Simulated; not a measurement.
Values for one crystal, relaxed and computed with LDA in a plane-wave PAW code; other levels are named.

```yaml
volume_per_atom: 16.53 Å³
band_gap: 1.34 eV (smallest direct gap 1.34 eV)
mechanical_stability: stable (all eigenvalues of C positive)
Bulk modulus (Birch–Murnaghan fit): 623 kbar
hill_bulk_and_shear_moduli: 62.6 and 14.2 GPa
zone_centre_stability: unstable, softest mode 81i cm⁻¹
Highest zone-centre frequency (without LO–TO term): 519 cm⁻¹
```

Task: Pick the material that matches.
A. Ca3V2O8, C2/m (Pearson symbol mS26)
B. Rb2InAgF6, Fm-3m (Rb on 8c, In on 4a, Ag on 4b, F on 24e)
C. WSe2, P6_3/mmc (W on 2c, Se on 4f)
D. AlTlF4, P4/mmm (Al on 1a, Tl on 1d, F on 2g, F on 2f)

Result: B, Rb2InAgF6, Fm-3m (Rb on 8c, In on 4a, Ag on 4b, F on 24e)

The first step of the workflow began from a Materials Project structure, measured or hypothetical; the Crystallography Open Database copy checked does not list it. Its standing as an ambient phase is unchecked. The LDA relaxation kept the symmetry of its start. The run is not spin-polarised. Spin–orbit coupling is left out wherever it is not named.

Potentials: the later of the program's two PAW sets.
